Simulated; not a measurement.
Turning moments in MnNiO₂

The cell (4 atoms) is MnNiO₂ as a test cell of our own (not relaxed).

```
CELL_PARAMETERS angstrom
4.13490 2.06740 2.06740
2.06740 4.13490 2.06740
2.06740 2.06740 4.13490
ATOMIC_POSITIONS crystal
Mn 0.00000 0.00000 0.00000
Ni 0.50000 0.50000 0.50000
O 0.25000 0.25000 0.25000
O 0.75000 0.75000 0.75000
```

Atoms are numbered from 1 in the order listed.

All numbers below come from an electronic-structure code, DFT, PBE, norm-conserving potentials, plane waves, scalar-relativistic.

* Plane-wave cutoff: 1400 eV
* k-point mesh: 3×3×3 (Γ-centred)
* Occupations: Gaussian smearing, 0.1 eV
* Valence electrons: 45

Site vectors of these older runs were integrated over wider regions than atomic spheres, and need not add up to the total.

A semilocal functional without U tends to delocalise d and f electrons, and can give a metal where the real compound is an insulator.

The mesh is coarse, so energy differences (and at times their sign) aren't converged.

Spins are non-collinear; moments are vectors (x, y, z) in μB. Without spin–orbit coupling a common rotation of all moments costs nothing, so only their relative directions matter.

By default the program goes on after convergence only on a hint of a lower state. With a search on, the program may also reshape the start on open shells.

Only this run was made, so its end need not be the lowest state of the cell.

Question: Start Mn1 (-2.81, 0.55, -1.43), Ni2 (1.32, -1.80, 1.69); default search for lower states. What happens?

Answer: It converges in 19 iterations: sizes Mn1 3.83, Ni2 1.17, O3 0.29, O4 0.29 μB (collinear, opposed), net moment 3.00 μB; the program warns that the starting moments weren't kept.

The PBE single point behind this (4 atoms in its input) took 28 s (wall time) on 2 threads (processor not recorded). The program was a development build.
